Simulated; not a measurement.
BAs:
```cif
data_AsB
_chemical_formula_sum 'B1 As1'
_space_group_name_H-M_alt 'P 1'
_space_group_IT_number 1
_cell_length_a 2.90293
_cell_length_b 2.90293
_cell_length_c 2.90293
_cell_angle_alpha 90.000
_cell_angle_beta 90.000
_cell_angle_gamma 90.000
loop_
_space_group_symop_operation_xyz
  'x, y, z'
loop_
_atom_site_label
_atom_site_type_symbol
_atom_site_fract_x
_atom_site_fract_y
_atom_site_fract_z
_atom_site_occupancy
B1 B 0.00000 0.00000 0.00000 1
As1 As 0.50000 0.50000 0.50000 1
```

Relaxed with PBEsol.

Decompose the optical modes at the zone centre into irreducible representations, and say which are infrared and Raman allowed.

Point group m-3m: Γ_opt = T1u. Infrared: T1u. Raman: none.

Assign frequencies (DFPT, DFT-PBEsol with PAW potentials).

T1u 190i cm⁻¹.

Space group Pm-3m (CsCl type). The start of the workflow was typed in or built on a structure type; neither database checked (COD, Materials Project) lists it. It is not the phase usual at ambient conditions (space group No. 216). The PBEsol relaxation kept the symmetry of its start. At this level the phase is dynamically unstable (imaginary phonons). The volume moved by 26 % from the start of the relaxation. Its formation energy is positive at this level, so the cell may be metastable or incomplete. As this level gives no gap, phonon frequencies hold no LO–TO term and depend on the k-mesh and smearing (Fermi–Dirac, 0.1 eV here).

Potentials: the earlier of the program's two PAW sets. The files were generated under PBE; for other functionals the program regenerates the frozen cores, and for LDA and PBEsol the local potential too.
